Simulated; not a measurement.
YN (NiAs type, P6_3/mmc) under volume change, plane-wave PAW HSE06, shape and atoms relaxed at each volume.

| V (Å³/atom) | E − E(relaxed) (meV/atom) | P (GPa) | gap on the k-mesh (eV) |
|---|---|---|---|
| 13.507 | 69.8 | 18.13 | 1.22 |
| 13.952 | ___ | ___ | ___ |
| 14.397 | 7.0 | 5.14 | 1.29 |
| 14.843 | 0.0 | 0.00 | 1.32 |
| 15.288 | ___ | ___ | ___ |
| 15.733 | 23.9 | -8.20 | 1.35 |
| 16.178 | 51.3 | -11.44 | 1.37 |

**Question.** What belongs in the gaps?

**Answer.** 
- 13.952, E − E(relaxed) (meV/atom): 29.4
- 13.952, P (GPa): 11.14
- 13.952, gap on the k-mesh (eV): 1.26
- 15.288, E − E(relaxed) (meV/atom): 6.3
- 15.288, P (GPa): -4.41
- 15.288, gap on the k-mesh (eV): 1.34

**Question.** What does a third-order Birch–Murnaghan fit give for V₀, B₀ and B′?

**Answer.** V₀ = 14.84 Å³/atom, B₀ = 158 GPa, B′ = 4.1.

**Question.** How does the gap respond to pressure near equilibrium?

**Answer.** dE_g/d ln V ≈ 0.8 eV, so dE_g/dP = −(dE_g/d ln V)/B₀ ≈ -5.1 meV/GPa (for the gap sampled on this mesh).

A made-up cell: these elements were put on the sites of a structure type; the Crystallography Open Database copy checked does not list it. COD files the formula under space group No. 225, so this cell is another polymorph or a model. Its standing as an ambient phase is unchecked. The cell was relaxed with HSE06 under the symmetry of its start; whether a distortion lowers the energy is not shown. The run is not spin-polarised. The volume moved by -28 % from the start of the relaxation. Spin–orbit coupling is left out wherever it is not named.

Potentials: the later of the program's two PAW sets.
